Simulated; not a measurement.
With PBEsol in a plane-wave PAW code, Ni in the diamond structure (Fd-3m) relaxes to a = 5.006 Å. Ni has 4 nearest neighbours from 2.17 Å (tetrahedral).

Electronic character: metallic (no gap). The magnetic state found is ferromagnetic.

An equation-of-state fit gives a bulk modulus of 108 GPa. The relaxed-ion elastic constants in GPa are C11 = 83.1, C12 = 120, C44 = -36.4.

The start of the workflow was typed in or built on a structure type; neither database checked (COD, Materials Project) lists it. It is not the phase usual at ambient conditions (space group No. 225). Symmetry was held in the PBEsol relaxation. At this level the phase is mechanically unstable. Spin order of the final state: ferromagnetic, chosen from 4 collinear starts compared on coarse meshes (ties went to the first, and starts can fall back to one state), not a proven ground state. As this level gives no gap, shear constants depend on the k-mesh and smearing (Fermi–Dirac, 0.1 eV here). On the denser mesh and wider smearing of the elastic run this cell carries a stress of 0.3 GPa.

Potentials: the later of the program's two PAW sets.
